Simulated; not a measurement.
GaP:
```cif
data_Ga2P2
_chemical_formula_sum 'Ga2 P2'
_space_group_name_H-M_alt 'P63mc'
_space_group_IT_number 186
_space_group_name_Hall 'P 6c -2c'
_cell_length_a 3.83294
_cell_length_b 3.83294
_cell_length_c 6.31849
_cell_angle_alpha 90.000
_cell_angle_beta 90.000
_cell_angle_gamma 120.000
loop_
_atom_site_label
_atom_site_type_symbol
_atom_site_symmetry_multiplicity
_atom_site_Wyckoff_symbol
_atom_site_fract_x
_atom_site_fract_y
_atom_site_fract_z
_atom_site_occupancy
Ga1 Ga 2 b 0.33333 0.66667 0.00006 1
P1 P 2 b 0.33333 0.66667 0.37394 1
```

Relaxed with PBEsol.

Q: Decompose the optical modes at the zone centre into irreducible representations, and say which are infrared and Raman allowed.

A: Point group 6mm: Γ_opt = A1 + 2B1 + E1 + 2E2. Infrared: A1, E1. Raman: A1, E1, E2.

Q: Assign frequencies (DFPT, PBEsol in a plane-wave PAW code; without the LO–TO term).

A: E2 74, B1 228, E2 349, A1 355, E1 358, B1 366 cm⁻¹.

Subscripts of B labels follow the axes of the standard setting.

Space group P6_3mc (wurtzite). The first step of the workflow began from a Materials Project structure, measured or hypothetical; the Crystallography Open Database copy checked does not list it. It is not the phase usual at ambient conditions (space group No. 216). The cell was relaxed with PBEsol under the symmetry of its start; whether a distortion lowers the energy is not shown. Scalar-relativistic: spin–orbit coupling is off unless named, which matters more the heavier the elements.

Potentials: the later of the program's two PAW sets.
